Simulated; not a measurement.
Input file for the program:

Input:
```yaml
crystal:
  lattice:
    - [8.3678328852, 0.0, 0.0]
    - [0.0, 8.3678328852, 0.0]
    - [0.0, 0.0, 6.1304726539]
  atoms:
    - { symbol: Cs, position: [0.0, 0.5, 0.0] }
    - { symbol: Cs, position: [0.5, 0.0, 0.0] }
    - { symbol: Sn, position: [0.5, 0.5, 0.5] }
    - { symbol: Sn, position: [0.0, 0.0, 0.5] }
    - { symbol: I, position: [0.8117885763, 0.6882114237, 0.5] }
    - { symbol: I, position: [0.1882114237, 0.3117885763, 0.5] }
    - { symbol: I, position: [0.3117885763, 0.8117885763, 0.5] }
    - { symbol: I, position: [0.6882114237, 0.1882114237, 0.5] }
    - { symbol: I, position: [0.5, 0.5, 0.0] }
    - { symbol: I, position: [0.0, 0.0, 0.0] }
kpoints:
  mp_grid: { grid: [4, 4, 5] }
  band_path:
    path:
      - [[0.0, 0.0, 0.0], [0.0, 0.5, 0.0], [0.5, 0.5, 0.0], [0.0, 0.0, 0.0], [0.0, 0.0, 0.5], [0.0, 0.5, 0.5], [0.5, 0.5, 0.5], [0.0, 0.0, 0.5]]  # Γ-X-M-Γ-Z-R-A-Z
      - [[0.0, 0.5, 0.0], [0.0, 0.5, 0.5]]  # X-R
      - [[0.5, 0.5, 0.0], [0.5, 0.5, 0.5]]  # M-A
      - [VBM, CBM]
    npoints: 12
basis: { xc_grid: 2 }
hamiltonian:
  xc: lda
  pseudopotentials: { kind: paw }
scf:
  n_extra_bands: 20
  convergence: { dr2_threshold: 0.0000000001 }
  occupations: { method: fixed }
checkpoint: { write: static.run }
output:
  forces: true
  stress: true
  eigenvalues: true
  cutoff_correction: 700 eV
  dos:
    e_range: [-15.0, 12.0]
    de: 0.05
    nscf_kmesh: { grid: [5, 5, 7] }
    projected: { site_lists: { cell: [Cs, I, Sn] } }
```

Output (shortened):

```
Pseudopotential: Cs, paw, valence charge 9
Pseudopotential: Sn, paw, valence charge 14
Pseudopotential: I, paw, valence charge 17
Functional definition: SPW92
Crystal: 10 atoms, lattice volume = 429.260 Å³
Basis set: ecut = 420 eV, 8389 PW (Γ), exchange–correlation on 120×120×90 points (8 copies of the dense FFT grid, shifted against one another)
Bands: 94, of which v1, the nominal top of the filled ones, is band 74 counted from 1 (73 counted from 0)
Symmetry: 16 space group operations
Space group: P4/mbm (ITA 127), of the structure as read, at distance tolerance 7.5e-5 Å
k-points: 18 of 80
SCF iter   1: F=—  HF=-66913.270123 eV  |F-HF|=—  |Δ(HF+E_count)|=         —  Δρ=4.13e-3  dr2=4.13e-2  ethr=1.77e-3  ⟨swp⟩=5.1  Hψ=5976  notcnv=0  defer=311
preconditioner: auto → Resta (q_TF=auto, 2.285 Å⁻¹)
SCF iter   2: F=—  HF=-66913.257219 eV  |F-HF|=—  |Δ(HF+E_count)|=   1.29e-2  Δρ=2.10e-3  dr2=1.07e-2  ethr=2.79e-5  ⟨swp⟩=2.5  Hψ=2784  notcnv=0  defer=324
SCF iter   3: F=—  HF=-66913.256079 eV  |F-HF|=—  |Δ(HF+E_count)|=   1.14e-3  Δρ=3.08e-4  dr2=5.76e-4  ethr=7.21e-6  ⟨swp⟩=2.0  Hψ=2219  notcnv=0  defer=324
SCF iter   4: F=—  HF=-66913.256108 eV  |F-HF|=—  |Δ(HF+E_count)|=   2.84e-5  Δρ=9.17e-5  dr2=6.42e-5  ethr=3.89e-7  ⟨swp⟩=2.0  Hψ=2651  notcnv=0  defer=322
SCF iter   5: F=—  HF=-66913.256083 eV  |F-HF|=—  |Δ(HF+E_count)|=   2.46e-5  Δρ=2.52e-5  dr2=5.41e-6  ethr=4.34e-8  ⟨swp⟩=2.0  Hψ=2651  notcnv=0  defer=315
SCF iter   6: F=—  HF=-66913.256010 eV  |F-HF|=—  |Δ(HF+E_count)|=   7.27e-5  Δρ=7.43e-6  dr2=3.57e-7  ethr=3.66e-9  ⟨swp⟩=2.0  Hψ=1896  notcnv=0  defer=314
SCF iter   7: F=—  HF=-66913.256010 eV  |F-HF|=—  |Δ(HF+E_count)|=   1.44e-7  Δρ=1.80e-6  dr2=1.88e-8  ethr=2.41e-10  ⟨swp⟩=2.0  Hψ=2759  notcnv=0  defer=314
SCF iter   8: F=—  HF=-66913.256010 eV  |F-HF|=—  |Δ(HF+E_count)|=   7.36e-9  Δρ=4.58e-7  dr2=1.06e-9  ethr=1.27e-11  ⟨swp⟩=2.0  Hψ=2759  notcnv=0  defer=314
SCF iter   9: F=-66913.256010 eV  HF=-66913.256010 eV  |F-HF|=1.46e-11  |Δ(HF+E_count)|=  1.02e-10  Δρ=9.09e-8  dr2=5.33e-11  ethr=1.00e-12  ⟨swp⟩=19.2  Hψ=12930  notcnv=0
SCF 1 converged in 9 iterations: F = -66913.256010 eV  dr2 = 5.33e-11
NSCF: frozen V_eff on 40 k-points
NSCF: frozen V_eff on 40 k-points
NSCF: frozen V_eff on 40 k-points
NSCF: frozen V_eff on 34 k-points
NSCF: frozen V_eff on 6 k-points
NSCF: frozen V_eff on 5 k-points
NSCF: frozen V_eff on 5 k-points
NSCF: frozen V_eff on 5 k-points
NSCF: frozen V_eff on 5 k-points
NSCF: frozen V_eff on 5 k-points
NSCF: frozen V_eff on 124 k-points
NSCF: frozen V_eff on 24 k-points
SCF converged after 9 iterations
Free energy (F): -66913.256010 eV
Harris-Foulkes:  -66913.256010 eV  (|F-HF|=1.46e-11)
Internal energy: -66913.256010 eV  (E = F + TS)
E sigma→0 (E₀):  -66913.256010 eV
Estimated correction to a cutoff of 700 eV: -0.012875 eV
Fermi energy:    5.709885 eV
--- Per-component energies (eV) ---
  E_band       = -2742.921879
  E_kinetic    = 1799.498189
  E_local      = -16599.368734  (includes V_loc(G=0)·N_el)
  E_nonlocal   = -506.247370
  E_hartree    = 8525.467918
  E_xc         = -1871.482046
  E_vxc        = -1226.798108  (∫ρ·V_xc dr)
  E_paw        = -45746.865009  (= ΣΔE_a)
  E_vpaw       = -3260.942061  (= ΣTr[D̂ρ^β])
  E_aug_tail   = 0.000348  (compensation charges beyond the density's cutoff)
  E_ewald      = -12520.337505
  E_core_change = 6.078199  (= ΣΔE_core)
  E_smearing   =  0.000000  (= −TS)
  E_closure    = 0.000000  (closes the sum)
  Σ components = -66913.256010   (vs F -66913.256010, Δ=0.00e0)
  [band-id]    e_kinetic+e_local+e_nonlocal+2·e_hartree+e_vxc+e_vpaw+e_augmentation_tail = -2742.921900   (vs E_band -2742.921879, Δ=-2.01e-5)
--- Forces (eV/Å), atoms counted from 1 ---
  atom   1  Cs     0.00000000     0.00000000     0.00000000
  atom   2  Cs     0.00000000     0.00000000     0.00000000
  atom   3  Sn     0.00000000     0.00000000     0.00000000
  atom   4  Sn     0.00000000     0.00000000     0.00000000
  atom   5  I     -0.00018208     0.00018208     0.00000000
  atom   6  I      0.00018208    -0.00018208     0.00000000
  atom   7  I     -0.00018208    -0.00018208     0.00000000
  atom   8  I      0.00018208     0.00018208     0.00000000
  atom   9  I      0.00000000     0.00000000     0.00000000
  atom  10  I      0.00000000     0.00000000     0.00000000
  max |Σ_I F_I| component: 1.27e-18 eV/Å
--- Stress (GPa, compression-positive) ---
       -0.001075       0.000000       0.000000
        0.000000      -0.001075       0.000000
        0.000000       0.000000       0.000980
  P = ⅓ Tr σ = -0.0004 GPa (-0.004 kbar)
--- Band table (eV; the first three rows and the last of 18) ---
  k-point 0: bands = ["-39.2580", "-39.2580", "-39.2171", "-39.2171", "-39.2171", "-39.2171", "-39.2089", "-39.2088", "-39.2087", "-39.2087", "-39.1726", "-39.1724", "-39.1724", "-39.1721", "-39.1707", "-39.1706", "-39.1706", "-39.1706", "-39.1086", …
  k-point 1: bands = ["-39.2580", "-39.2580", "-39.2171", "-39.2171", "-39.2171", "-39.2171", "-39.2089", "-39.2088", "-39.2087", "-39.2087", "-39.1726", "-39.1724", "-39.1724", "-39.1721", "-39.1707", "-39.1706", "-39.1706", "-39.1706", "-39.1086", …
  k-point 2: bands = ["-39.2580", "-39.2580", "-39.2171", "-39.2171", "-39.2171", "-39.2171", "-39.2089", "-39.2088", "-39.2087", "-39.2087", "-39.1726", "-39.1724", "-39.1724", "-39.1721", "-39.1707", "-39.1706", "-39.1706", "-39.1706", "-39.1086", …
  k-point 17: bands = ["-39.2580", "-39.2580", "-39.2171", "-39.2171", "-39.2171", "-39.2171", "-39.2088", "-39.2088", "-39.2088", "-39.2088", "-39.1724", "-39.1724", "-39.1724", "-39.1724", "-39.1706", "-39.1706", "-39.1706", "-39.1706", "-39.1086", …
```

Cost: about 7 core-minutes (a rough figure) on shared cores.

The first step of the workflow began from a Materials Project structure, measured or hypothetical; the Crystallography Open Database files this formula in space group No. 127, but the cells were not matched. It is not the phase usual at ambient conditions (space group No. 62). The cell was relaxed with LDA under the symmetry of its start; of distortions, only those at the zone centre were tested, and some modes there are weakly imaginary. Spin–orbit coupling is left out wherever it is not named.

Potentials: the later of the program's two PAW sets.

The program is a plane-wave DFT code.
